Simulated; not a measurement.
# GaBAs₂ and its competing phases

Computed with DFT PBE, scalar-relativistic, plane waves, PAW. All cells share a 420 eV cutoff and Γ-centred k meshes spaced at most about 0.3 Å⁻¹ (2π included). No spin polarisation.

Formation energies are uncorrected and refer to the elements' standard structures at the same level.

These are static total energies at zero pressure. The reference form of As is held partly by dispersion forces, which this level lacks.

The competitors are the elements and 4 reference phases of this chemical system (from databases or known types: B6As, BAs, Ga3As, GaAs), relaxed at the same level; other known phases may be missing.

The candidate was reached from: Ga and B ordered on zinc blende sites.

Space group R3m:H (No. 160). a = 3.726 Å, b = 3.726 Å, c = 18.583 Å, α = 90.00°, β = 90.00°, γ = 120.00°
```json
{"atom": "Ga", "site": "3a", "symmetry": "3m", "x": "0.3333", "y": "0.6667", "z": "0.1659"}
{"atom": "B", "site": "3a", "symmetry": "3m", "x": "0.6667", "y": "0.3333", "z": "0.3314"}
{"atom": "As", "site": "3a", "symmetry": "3m", "x": "0.6667", "y": "0.3333", "z": "0.2196"}
{"atom": "As", "site": "3a", "symmetry": "3m", "x": "0.3333", "y": "0.6667", "z": "0.0331"}
```

Q: Is it stable, and against what?

A: Not stable. Its formation energy is 0.035 eV/atom. The lowest competing mixture at this composition is this:

```json
{"phase": "As", "space group": "-", "source": "element", "share of atoms": "0.2083", "ΔE_f (eV/atom)": "-0.0005"}
{"phase": "B6As", "space group": "R-3m (No. 166)", "source": "Materials Project", "share of atoms": "0.2917", "ΔE_f (eV/atom)": "-0.174"}
{"phase": "GaAs", "space group": "F-43m (No. 216)", "source": "COD", "share of atoms": "0.5000", "ΔE_f (eV/atom)": "-0.352"}
```

The lowest database cell of As (-0.0005) lies slightly below the reference, hence the non-zero entry.

The mixture lies at -0.227 eV/atom, and the candidate lies 0.26 eV/atom above it. The candidate matches no cell in the subsets of the Crystallography Open Database and the Materials Project at hand. The margin is far too high for a likely synthesis.
